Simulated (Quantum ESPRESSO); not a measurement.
Space group R-3m, hexagonal axes (No. 166); a = b = 6.2114 Å, c = 12.3059 Å, α = β = 90.00°, γ = 120.00°

| atom | site | symmetry | x | y | z |
|---|---|---|---|---|---|
| Cl | 6c | 3m | 0.0000 | 0.0000 | 0.2937 |
| I | 3b | -3m | 0.0000 | 0.0000 | 0.5000 |
| Cs | 3a | -3m | 0.0000 | 0.0000 | 0.0000 |
(The calculation used a cell of 4 atoms; values per cell refer to that cell.)

Cell and atoms were relaxed with PBEsol from Materials Project entry mp-22990, within its symmetry.

Task: What does PBEsol (pw.x of Quantum ESPRESSO, ONCV potentials, with spin-orbit coupling) give for the electronic structure near the Fermi level?

Result: The PBEsol gap is indirect, 2.06 eV, from Z to 57 % of the way from Z to Γ; the smallest direct gap is 2.28 eV.
